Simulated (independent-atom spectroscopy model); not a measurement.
Simulated survey. Each area is atoms × Dirac-Hartree-Slater cross section × dipole angular factor (unpolarised light) × TPP-2M mean free path, with flat transmission and tabulated elemental binding energies, so there are no chemical shifts. The TPP-2M gap parameter is set to 0, which shortens the paths if the solid is an insulator. At this photon energy non-dipole terms are ignored and TPP-2M is extrapolated. Listed are full shells bound by more than 14 eV, with kinetic energy above 150 eV and area above 1 % of the strongest (a doublet is listed only if both partners pass the cuts on binding and kinetic energy, and then whole if its stronger partner passes 1 %); Auger lines and the 2s levels of N, O and F are left out, and shallow levels are bands in real solids. Conditions: photon energy 5414.7 eV, 90° between source and analyser; density 2.935 g/cm³.

Question: Which composition gives this spectrum?

```
binding energy (eV)  relative intensity
               18.0                 1.2
              200.0                 2.2
              202.0                 1.2
              239.1                 6.6
              248.7                 3.6
              270.0                11.3
              326.7                 6.8
              453.8                 1.6
              460.2                0.86
              560.9                 4.4
             1804.0                36.7
             1864.0                19.7
             2065.0                27.9
             2822.0               100.0
             4966.0                10.0
```

In this model the signal per atom, relative to the largest, is 0.909 for the peak at 2822.0, 1.00 for the peak at 1804.0, 0.548 for the peak at 4966.0.

A. Rb₃TiCl₈
B. Rb₂TiCl₃
C. RbTiCl₃
D. Rb₂TiCl₆

Answer: D. Assignments: 18.0 Cl 3s, 200.0 Cl 2p3/2, 202.0 Cl 2p1/2, 239.1 Rb 3p3/2, 248.7 Rb 3p1/2, 270.0 Cl 2s, 326.7 Rb 3s, 453.8 Ti 2p3/2, 460.2 Ti 2p1/2, 560.9 Ti 2s, 1804.0 Rb 2p3/2, 1864.0 Rb 2p1/2, 2065.0 Rb 2s, 2822.0 Cl 1s, 4966.0 Ti 1s. Intensity over signal per atom gives Cl 100.0/0.909 ≈ 110, Rb 36.7/1.00 ≈ 37, Ti 10.0/0.548 ≈ 18, in the ratio 6 : 2 : 1.
